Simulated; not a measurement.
The computed numbers are results of PBEsol, scalar-relativistic (no spin polarisation) in a plane-wave PAW code at 600 eV, Γ-centred 6×6×6 mesh, 0.05 eV Gaussian smearing; PAW files: the program's generated set soft_2.

A crystal of composition XTl3, relaxed at this level of theory, gives this pattern between 10° and 80°.

Cu Kα1 powder pattern (kinematic, no thermal factors).
```csv
2θ (°),relative intensity
31.54,100
36.57,51
52.69,37
62.71,44
65.84,13
77.74,6
```

Which lattice and cell does the pattern come from?

Cubic, space group Pm-3m (No. 221), a = 4.910 Å, b = 4.910 Å, c = 4.910 Å, α = 90.00°, β = 90.00°, γ = 90.00°. The line positions fix the lattice at most, not the space group, and lines under 1 % of the strongest aren't listed; this is the group of the computed cell.

A compound XTl3 has these computed properties.

* Band gap: zero (metallic)
* Density of states at the Fermi level: about 0.5 states/(eV·atom)
* f electrons (orthogonalised atomic orbitals): X 0.42
* Formation energy from the elements (0 K, uncorrected): -0.37 eV/atom
* Bulk modulus (Birch–Murnaghan): 50 GPa
* Pressure derivative B0′: 5.1

Sites: X on 1a, Tl on 3c.

Which element is X?
A. Th
B. Fr
C. Ac
D. Pa

C. X is Ac, so the compound is AcTl3.

The start was a prototype's sites filled with these elements, not a measured cell.

For elements this heavy, spin–orbit coupling would shift levels and gaps; it isn't included here.

Run times: 5 of the runs behind this (PBEsol single point; inputs of 4 atoms) took 2.4 to 8.4 s of wall time each (median 2.6 s), on 4 threads (processor not recorded). The program was a development build.
